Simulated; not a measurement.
# fluorite-structured PaF₂

Computed with an electronic-structure code (plane waves, PAW, 420 eV cutoff): PBE+U (U_eff = 3 eV on Pa 5f), scalar-relativistic, collinear spin, Γ-centred 8×8×8 mesh, 0.05 eV Gaussian smearing. The datasets are the program's generated set soft_2.

```
CELL_PARAMETERS angstrom
0.00000 3.00028 3.00028
3.00028 0.00000 3.00028
3.00028 3.00028 0.00000
ATOMIC_POSITIONS crystal
Pa 0.00000 0.00000 0.00000
F 0.25000 0.25000 0.25000
F 0.75000 0.75000 0.75000
```

This is a trial structure made by placing the elements on a prototype's sites, so it needn't be the stable form.

Magnetic state: ferromagnetic, site spin moments Pa 1.81; F 0.07 μB.

The electronic state has lower symmetry than the lattice and leaves a non-hydrostatic stress of up to 0.4 GPa in this cell.

Path: Γ–X–U | K–Γ–L–W–X, with Γ = (0.000, 0.000, 0.000), X = (0.500, 0.000, 0.500), U = (0.625, 0.250, 0.625), K = (0.375, 0.375, 0.750), L = (0.500, 0.500, 0.500), W = (0.500, 0.250, 0.750) in reciprocal vectors of the calculation's cell.

**Question.** Is it a metal or an insulator, and if it has a gap, where are the band edges on this path?

**Answer.** A metal: bands cross the Fermi level.

Levels between -6 and 6 eV from the Fermi level at the path's named points:
| point | spin | below E_F (eV) | above E_F (eV) |
| --- | --- | --- | --- |
| Γ | up | -2.25 -1.05 -1.05 | 0.92 1.00 2.06 2.06 2.20 2.42 2.64 3.78 3.90 3.90 |
| Γ | down | -1.04 | 1.74 2.10 3.02 3.02 3.14 3.16 3.17 3.85 3.85 4.51 4.51 4.69 |
| X | up | -1.14 -1.09 -1.09 | 1.01 1.57 1.95 1.95 2.50 2.62 2.90 4.29 4.29 5.37 5.83 |
| X | down |  | 0.20 1.95 2.45 2.82 2.82 3.24 3.42 3.45 3.73 3.73 4.97 4.97 |
| U | up | -1.23 -1.11 -0.93 | 1.39 1.66 1.70 2.08 2.33 2.43 2.81 3.02 4.14 5.64 |
| U | down |  | 0.41 2.31 2.44 2.58 2.96 3.16 3.22 3.38 3.60 3.68 3.78 4.82 |
| K | up | -1.49 -1.21 -0.91 | 1.47 1.62 2.05 2.08 2.24 2.56 2.75 2.99 4.05 5.66 |
| K | down |  | 0.28 2.14 2.58 2.94 3.00 3.19 3.24 3.33 3.37 3.69 3.72 4.96 |
| L | up | -1.33 -1.12 | 0.72 0.99 1.03 1.04 1.96 2.25 2.46 2.74 3.21 3.85 3.94 5.29 |
| L | down |  | 1.79 1.88 2.04 2.18 2.81 3.18 3.25 3.31 3.42 3.78 4.29 4.60 4.74 |
| W | up | -1.36 -1.14 -0.92 | 1.72 1.75 1.87 2.09 2.14 2.24 2.52 2.89 4.31 5.83 |
| W | down |  | 0.36 2.52 2.56 2.81 2.86 2.94 3.18 3.26 3.41 3.55 3.78 5.01 |

With a Hubbard U or exact exchange the result depends on the state in which the open shell ends, and a lower one can't be excluded. These numbers lack spin–orbit coupling. The order of the orbitals lowers the symmetry, along an axis that is one of several equivalent ones. Site moments are of spin, integrated over atomic spheres. A U this large suits insulating oxides and halides; in metallic or weakly ionic compounds it tends to overlocalise the f shell and to swell the cell, often by several per cent. Moments, order and f weight that it makes in a metal aren't predictions.

Time and hardware: the run behind this (3 atoms in its input, 2 SCF iterations) took 50 s on 2 threads (processor not recorded). Launch command: `dft run input.yaml --threads 2 --pin off --max-ram 3072MiB --backend cpu --events-out ev --progress --plain --runs-dir out`. The program was a development build.
